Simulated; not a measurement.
## HfSO: computed property card

HfSO:
```cif
data_Hf4O4S4
_chemical_formula_sum 'Hf4 S4 O4'
_space_group_name_H-M_alt 'P213'
_space_group_IT_number 198
_space_group_name_Hall 'P 2ac 2ab 3'
_cell_length_a 5.64594
_cell_length_b 5.64594
_cell_length_c 5.64594
_cell_angle_alpha 90.000
_cell_angle_beta 90.000
_cell_angle_gamma 90.000
loop_
_atom_site_label
_atom_site_type_symbol
_atom_site_symmetry_multiplicity
_atom_site_Wyckoff_symbol
_atom_site_fract_x
_atom_site_fract_y
_atom_site_fract_z
_atom_site_occupancy
Hf1 Hf 4 a 0.31993 0.31993 0.31993 1
S1 S 4 a 0.58245 0.58245 0.58245 1
O1 O 4 a 0.90575 0.90575 0.90575 1
```

Space group P2_13 (No. 198); conventional cell a = b = c = 5.6459 Å, α = β = γ = 90.00°.

Method: PBEsol (plane waves, PAW). Structure relaxed to zero pressure with the same functional. Other levels are named where they apply.

Cell and energy:

| Property | Value |
|---|---|
| Volume per atom | 15.00 Å³ |
| Density | 8.36 g/cm³ |
| Formation energy from the elements (no fitted shifts) | -2.57 eV/atom |

Electronic structure:

| Item | Value |
|---|---|
| Band gap | 2.75 eV (indirect) |
| Valence-band maximum | at Γ |
| Conduction-band minimum | on the Γ–R line, 79 % of the way from Γ (8 equivalent valleys) |
| Smallest direct gap on the standard path | 3.48 eV |
| Electron effective mass | 0.82, 0.89, 0.89 mₑ (principal values) |
| HSE06 gap on the PBEsol cell | 3.99 eV |
| Gap with spin–orbit coupling | 2.64 eV |

Mechanics:

| Item | Result |
|---|---|
| Bulk modulus (Birch–Murnaghan fit) | 150 GPa |
| Pressure derivative B′ | 4.5 |

The first step of the workflow began from a Materials Project structure, measured or hypothetical; the Crystallography Open Database copy checked does not list it. Whether it is the stable phase at ambient conditions was not checked. The cell was relaxed with PBEsol under the symmetry of its start; its stability against distortions is not shown here. The run is not spin-polarised. The references are the lowest solids computed at this level, not always the standard phases (solids in place of the gases). Spin–orbit coupling is left out wherever it is not named.

Potentials: the earlier of the program's two PAW sets. The files were generated under PBE; for other functionals the program regenerates the frozen cores, and for LDA and PBEsol the local potential too.
